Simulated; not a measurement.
PbS (rock salt, Fm-3m) at seven volumes, plane-wave PAW PBE, scaled uniformly. One row is withheld.

```tsv
V (Å³/atom)	P (GPa)	gap on the k-mesh (eV)
24.681	6.10	0.14
25.494	3.73	0.28
26.308	1.71	0.40
27.122	0.00	0.50
27.935	-1.47	0.59
28.749	?	?
29.563	-3.77	0.74
```

Question: Fit the shown pressures and predict the withheld one.

Answer: P = (3/2)B₀(x^(7/2) − x^(5/2))[1 + (3/4)(B′ − 4)(x − 1)] with x = (V₀/V)^(2/3). Least squares on the six rows gives V₀ = 27.120 Å³/atom, B₀ = 52.7 GPa, B′ = 4.35. At V = 28.749, x = 0.9619 and P = -2.71 GPa. The run itself gave -2.71 GPa.

Question: Do the same for the gap.

Answer: A parabola in y = ln(V/V₀) gives E_g = 0.50 + (3.3)y + (-6)y² eV; at y = 0.0583 that is 0.67 eV. The run gave 0.67 eV.

The cell was relaxed with PBE under the symmetry of its start. Scalar-relativistic: spin–orbit coupling is off unless named, which matters more the heavier the elements.

Potentials: the earlier of the program's two PAW sets.
